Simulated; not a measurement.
## How far is this SbSe2 from the hull?

Level of theory: DFT PBE, scalar-relativistic, plane waves, PAW. Settings: cutoff 420 eV, Γ-centred meshes spaced at most about 0.3 Å⁻¹, and about 0.25 Å⁻¹ or finer for metals (2π included), Gaussian smearing. No spin polarisation.

Formation energies are uncorrected and refer to the elements' standard structures at the same level.

All energies are static (0 K, no zero-point motion). No dispersion correction is applied, so the spacing and binding between layers, chains or molecules are poorly described (Sb2Se3 Pnma). Spin–orbit coupling, which can matter for Sb, is left out. In SbSe2 p-3m1 an odd number of electrons in the primitive cell allows no gap without spin; a larger cell or a magnetic state could open one. The reference form of Se is held partly by dispersion forces, which this level lacks.

The competitors are the elements and 2 reference phases of this chemical system (from databases or known types: Sb2Se3, SbSe), relaxed at the same level; other known phases may be missing.

The candidate was reached from: SbSe2 type. Only a and b repeat, and vacuum parts the sheet from its images along c.

```
CELL_PARAMETERS angstrom
3.88558 0.00000 0.00000
-1.94279 3.36501 0.00000
0.00000 0.00000 30.38877
ATOMIC_POSITIONS crystal
Sb 0.00000 0.00000 0.29616
Se 0.33333 0.66667 0.24116
Se 0.66667 0.33333 0.35117
```

The lowest competing mixture at this composition:

```
 phase    space group             source  share of atoms  ΔE_f (eV/atom)
    Se              -            element          0.1667           0.000
Sb2Se3  Pnma (No. 62)  Materials Project          0.8333          -0.263
```

**Question.** What are the hull's energy here, the candidate's formation energy and its margin?

**Answer.** The hull lies at -0.219 eV/atom, the weighted sum of the last column. The candidate has -0.139 eV/atom, which is 80 meV/atom above it. The rivals are bulk phases, so the margin includes the cost of making a free sheet. Checks: no imaginary mode at Γ (other wave vectors untested).
